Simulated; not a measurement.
One crystal and one scan (energy against volume) at two levels, PBEsol (plane waves to 420 eV, PAW, scalar-relativistic) and r2SCAN (plane waves to 500 eV, PAW, scalar-relativistic), each from its own relaxed cell and on its own mesh. The cell shown is that of PBEsol.

CuCl (zinc blende)

```xyz
2
Lattice="1.8704 1.0799 3.0538 -1.8704 1.0799 3.0538 0.0000 -2.1598 3.0538" Properties=species:S:1:pos:R:3 pbc="T T T"
Cu     0.0000     0.0000     0.0783
Cl     0.0000     0.0000     6.9487
```

E(V) scan at fixed shape, V₀ the volume above. The atoms relax within the cell's symmetry.

The energy includes the smearing's −TS. CuCl is run without spin polarisation. CuCl was relaxed with its symmetry unable to fall. The relaxation of CuCl began in R3m and ended in this group. Percentages come from the unrounded values. Both scans cover V/V₀ from 0.900 to 1.100.

Results of PBEsol:

* **Lattice constant a (Å)**: 5.290
* **Band gap of the relaxed cell, no spin-orbit coupling (eV)**: 0.55
* **Pressure at the smallest volume (GPa)**: 8.66
* **Energy cost of the largest compression (meV/atom)**: 44.9
* **Energy cost of the largest expansion (meV/atom)**: 29.8
* **Bulk modulus B₀ (third-order Birch-Murnaghan fit) (GPa)**: 62.7
* **Pressure for 5 % compression (fit) (GPa)**: 3.7

Question: What does r2SCAN give for the same quantities?

Answer: 
```json
[
 {"quantity": "Lattice constant a (Å)", "r2SCAN": "5.357", "PBEsol − r2SCAN": "-0.067 (-1.3 %)"},
 {"quantity": "Band gap of the relaxed cell, no spin-orbit coupling (eV)", "r2SCAN": "0.97", "PBEsol − r2SCAN": "-0.42 (-43 %)"},
 {"quantity": "Pressure at the smallest volume (GPa)", "r2SCAN": "7.80", "PBEsol − r2SCAN": "+0.86 (+11 %)"},
 {"quantity": "Energy cost of the largest compression (meV/atom)", "r2SCAN": "42.1", "PBEsol − r2SCAN": "+2.8 (+6.8 %)"},
 {"quantity": "Energy cost of the largest expansion (meV/atom)", "r2SCAN": "28.2", "PBEsol − r2SCAN": "+1.6 (+6 %)"},
 {"quantity": "Bulk modulus B₀ (third-order Birch-Murnaghan fit) (GPa)", "r2SCAN": "56.9", "PBEsol − r2SCAN": "+5.8 (+10 %)"},
 {"quantity": "Pressure for 5 % compression (fit) (GPa)", "r2SCAN": "3.3", "PBEsol − r2SCAN": "+0.4 (+11 %)"}
]
```

PBEsol gives the higher value for: pressure at the smallest volume; energy cost of the largest compression; energy cost of the largest expansion; bulk modulus B₀; pressure for 5 % compression. PBEsol gives the lower value for: lattice constant a; band gap of the relaxed cell, no spin-orbit coupling. For the lattice constant a the reference is 5.4093 Å (measured at or taken to low temperature; as given in arXiv:1206.3780): r2SCAN lies nearer. For the bulk modulus B₀ the reference is 38.1 GPa (measured, room temperature or unstated; as given in Abhijith M. Gopakumar, M. K. Gupta, R. Mittal et al., Physical Chemistry Chemical Physics (2017), arXiv:1612.07068): both lie well above it, r2SCAN nearer. The calculated values are static, without the thermal and zero-point motion that softens the real crystal.

(A scan under strain: stresses follow from slopes of the energy per volume, elastic moduli from its curvatures.)
